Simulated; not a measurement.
LaN:
```xyz
2
Lattice="0.0000 2.6526 2.6526 2.6526 0.0000 2.6526 2.6526 2.6526 0.0000" Properties=species:S:1:pos:R:3 pbc="T T T"
La     0.0000     0.0000     0.0000
N      2.6526     2.6526     2.6526
```

Relaxed with r²SCAN.

Question: Give the Bader charges and basin volumes of the independent atoms, DFT-r²SCAN with PAW potentials.

Answer: 

```json
[
 {"atom": "La1", "Bader charge (e)": "+1.81", "Bader volume (Å³)": "20.0"},
 {"atom": "N2", "Bader charge (e)": "-1.81", "Bader volume (Å³)": "17.3"}
]
```

Space group Fm-3m (rock salt). The start of the workflow was typed in or built on a structure type; the Crystallography Open Database files this formula in space group No. 225, but the cells were not matched. Its standing as an ambient phase is unchecked. The r²SCAN relaxation kept the symmetry of its start; its stability against distortions is not shown here. Scalar-relativistic: spin–orbit coupling is off unless named, which matters more the heavier the elements.

Potentials: the later of the program's two PAW sets.
